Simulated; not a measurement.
The relaxed structure here is a generated cell of AlRu: the first start was made by a random draw of sites in a space group, and the end was not matched to a known phase here, so it may be hypothetical.

One stationary structure of AlRu. Space group C2/m (No. 12). Calculation: PBE (plane waves to 420 eV, PAW, scalar-relativistic).

```cif
data_Al2Ru2
_chemical_formula_sum 'Al2 Ru2'
_space_group_name_H-M_alt 'P 1'
_space_group_IT_number 1
_cell_length_a 4.88921
_cell_length_b 4.88921
_cell_length_c 4.33818
_cell_angle_alpha 107.569
_cell_angle_beta 107.569
_cell_angle_gamma 34.511
loop_
_space_group_symop_operation_xyz
  'x, y, z'
loop_
_atom_site_label
_atom_site_type_symbol
_atom_site_fract_x
_atom_site_fract_y
_atom_site_fract_z
_atom_site_occupancy
Al1 Al 0.38570 0.38570 0.18820 1
Al2 Al 0.61430 0.61430 0.81180 1
Ru1 Ru 0.86831 0.86831 0.68527 1
Ru2 Ru 0.13169 0.13169 0.31473 1
```

* **Volume per atom**: 13.94 Å³
* **Band gap**: no gap (metallic)
* **Density of states at the Fermi level**: about 0.43 states/eV/atom (0.05 eV Fermi–Dirac broadening, 17×17×11 k-mesh)
* **Shortest distances**: Al–Ru 2.58 Å; Ru–Ru 2.71 Å; Al–Al 2.87 Å
* **k-mesh**: 17×17×11

Band energies at high-symmetry points (eV from the Fermi level; labels of this space group; no spin-orbit coupling), from −5 eV up to 3.4 eV:

| point | energies |
|---|---|
| Γ | -4.05 -3.95 -2.91 -2.23 -1.34 -1.26 -0.93 -0.89 -0.12 0.10 1.19 2.50 |
| C | -4.93 -4.39 -3.64 -2.52 -2.47 -1.82 -1.51 -0.47 0.36 1.36 2.30 3.44 |
| C2 | -4.93 -4.39 -3.64 -2.52 -2.47 -1.82 -1.51 -0.47 0.36 1.36 2.30 3.44 |
| Y2 | -4.03 -4.01 -3.28 -2.67 -1.83 -1.72 -0.68 -0.56 -0.41 0.31 1.02 2.88 |
| M2 | -4.02 -3.79 -2.44 -1.98 -1.45 -1.32 -0.84 -0.46 -0.32 0.27 2.10 |
| D | -3.79 -3.74 -3.15 -2.56 -2.25 -1.34 -1.33 -0.88 -0.74 0.43 1.90 2.23 |
| D2 | -3.79 -3.74 -3.15 -2.56 -2.25 -1.34 -1.33 -0.88 -0.74 0.43 1.90 2.23 |
| A | -4.66 -3.72 -3.41 -2.42 -2.08 -1.89 -1.21 -1.14 0.07 1.01 1.60 2.06 |

No spin polarisation in the result.

The run could not lose the symmetry of its start: the end is stationary, and may be a saddle point rather than a minimum.
